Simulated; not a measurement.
**Question.** CdSiP2 (chalcopyrite, space group No. 122) is relaxed with LDA in a plane-wave PAW code. What lattice parameters of the conventional cell result?

**Answer.** a = 5.586 Å, c = 10.460 Å.

**Question.** Give the free coordinates with the occupied sites.

**Answer.** In one choice of origin and axes:

| atom | site | symmetry | x | y | z |
|---|---|---|---|---|---|
| Cd | 4a | -4.. | 0.0000 | 0.0000 | 0.0000 |
| Si | 4b | -4.. | 0.0000 | 0.0000 | 0.5000 |
| P | 8d | .2. | 0.2500 | 0.2091 | 0.3750 |

**Question.** Is it a metal or does it have a gap at this level?

**Answer.** A gap of 1.20 eV, direct.

Space group I-42d (chalcopyrite). The LDA relaxation kept the symmetry of its start. Spin–orbit coupling is left out wherever it is not named.

Potentials: the later of the program's two PAW sets.
